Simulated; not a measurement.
## Property card for O

O:
```
CELL_PARAMETERS angstrom
      2.88385     1.68211     0.00000
     -2.88385     1.68211     0.00000
     -2.26940     0.00000     3.67122
ATOMIC_POSITIONS crystal
  O  0.98005 0.01995 0.84813
  O  0.01995 0.98005 0.15187
```
Starting moments (μB, in the order of the atoms O O): 1.0 1.0.

Space group C2/m (No. 12), α-O2; conventional cell a = 5.7677 Å, b = 3.3642 Å, c = 4.3160 Å, α = γ = 90.00°, β = 121.72°.

Method: the unnamed program at the r²SCAN+D4 level (PAW). Geometry: relaxed at this level of theory. Other levels are named where they apply.

### Cell and energy

* **Volume per atom**: 17.81 Å³
* **Density**: 1.49 g/cm³

### Electronic structure

- Band gap: 2.37 eV (indirect)
- Valence-band maximum: at Y2 (k = 0.500, 0.500, 0.000)
- Conduction-band minimum: at L2 (k = 0.000, 0.500, 0.500) (2 equivalent valleys)
- Smallest direct gap on the standard path: 2.59 eV

### Magnetism

- Magnetic order = ferromagnetic
- Net moment = 1.00 μB per atom

Symmetry was held in the r²SCAN+D4 relaxation. Spin order of the final state: ferromagnetic, chosen from 5 collinear starts compared on coarse meshes (ties went to the first, and starts can fall back to one state), not a proven ground state: one antiferromagnetic start came out marginally lower on those meshes. Textbook magnetic order: antiferromagnetic. The substance is a gas or liquid at ambient conditions; this is its low-temperature solid. Other orbital occupations within this spin state were not tried. No Hubbard U is applied.

Potentials: the later of the program's two PAW sets.
